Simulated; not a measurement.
### Question
YSi$_{2}$Ru$_{2}$ in space group I4/mmm (No. 139; Y on 2a, Ru on 4d, Si on 4e) is relaxed with DFT-PBE with PAW potentials. What lattice parameters of the conventional cell result?

### Answer
a = 4.179 Å, c = 9.592 Å.

### Question
Give the free coordinates with the occupied sites.

### Answer
In one choice of origin and axes:

```json
[
 {"atom": "Y", "site": "2a", "symmetry": "4/mmm", "x": "0.0000", "y": "0.0000", "z": "0.0000"},
 {"atom": "Ru", "site": "4d", "symmetry": "-4m2", "x": "0.0000", "y": "0.5000", "z": "0.2500"},
 {"atom": "Si", "site": "4e", "symmetry": "4mm", "x": "0.0000", "y": "0.0000", "z": "0.3682"}
]
```

### Question
Is it a metal or does it have a gap at this level?

### Answer
No gap at this level.

The workflow started from an entry of the Crystallography Open Database (COD). Its standing as an ambient phase is unchecked. Symmetry was held in the PBE relaxation; whether a distortion lowers the energy is not shown. The run is not spin-polarised. Spin–orbit coupling is left out wherever it is not named.

Potentials: the later of the program's two PAW sets.
